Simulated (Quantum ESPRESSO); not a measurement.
## Al2SiGaNO5 (a curve over strain)

Computed values, not a measurement. The program is pw.x of Quantum ESPRESSO 7.5 (plane-wave density functional theory). The cell is made up: 10 atoms on a corundum lattice, with randomly drawn elements, strain and displacements, not relaxed. PseudoDojo standard norm-conserving files (v0.5 for PBE, v0.4.1 for LDA and PBEsol) set the functional; there is no spin polarisation, spin-orbit coupling or dispersion term, and the masses in the input are unused placeholders.

Seven runs add a strain to one cell (shear xy, as the tensor component); the atoms follow the cell and are not relaxed. Stress in the table is positive in tension.

Input of the run at -0.0017:

```
&control calculation='scf', pseudo_dir='./dojo.nc.sr.pbe.v0_5.standard.upf', outdir='./o', disk_io='low', tprnfor=.true., tstress=.true. /
&system ibrav=0, nat=10, ntyp=5, nbnd=35, ecutwfc=84.00895049, nosym=.true., tot_charge=0,
 occupations='smearing', smearing='fd', degauss=0.0018374661
/
&electrons conv_thr=7.350e-09, electron_maxstep=60, /
ATOMIC_SPECIES
Al 1.0 Al.upf
Ga 1.0 Ga.upf
N 1.0 N.upf
O 1.0 O.upf
Si 1.0 Si.upf
CELL_PARAMETERS angstrom
2.3886 1.3763 4.3337
-2.3932 1.3845 4.3337
0.0047 -2.7608 4.3337
ATOMIC_POSITIONS angstrom
Al 0.0089 0.0334 4.5665
Si 0.0148 0.0335 1.837
Ga -0.037 -0.0114 8.4263
Al -0.0037 -0.0321 11.0666
N -0.9477 1.3763 7.5758
O -0.7806 -1.5043 7.6259
O 1.6649 0.0653 7.5826
O 0.9633 -1.3915 5.4555
O 0.7386 1.4925 5.4334
O -1.7017 -0.0624 5.4224
K_POINTS automatic
6 5 6 1 1 1
```

```
added strain  free energy less that of the input shown (eV)  stress xx (GPa)  stress yy (GPa)  stress zz (GPa)  stress xy (GPa)  pressure (GPa)  next band up at Gamma (eV)  iterations
     -0.0224                                         0.1415            -9.27           -16.81           -11.88           -10.21           12.65                       2.880          12
     -0.0098                                         0.0332            -8.68           -16.41           -11.62            -5.36           12.24                       2.910          12
     -0.0066                                         0.0172            -8.62           -16.34           -11.58            -4.13           12.18                       2.913          12
     -0.0017                                         0.0000            -8.57           -16.26           -11.53            -2.25           12.12                       2.914          12
     +0.0082                                        -0.0034            -8.70           -16.21           -11.51             1.54           12.14                       2.903          12
     +0.0112                                         0.0036            -8.80           -16.22           -11.52             2.69           12.18                       2.897          12
     +0.0136                                         0.0121            -8.91           -16.23           -11.53             3.61           12.22                       2.891          12
```

A cubic fit gives a slope of stress xy against the added strain of 383 GPa at zero added strain, with the atoms clamped. Across the table the free energy follows the integral of the stress to within 0.5 meV. A rerun of one of the cells at a cutoff of 1437 eV and k mesh 8 x 7 x 8 moved values by no more than 0.003 eV in energy, 0.02 GPa in stress and 0.002 eV/Å in force. The band column is the level of band 30 at Gamma less that of band 29, whose number is half the electron count, rounded up; it comes from a band step after each run.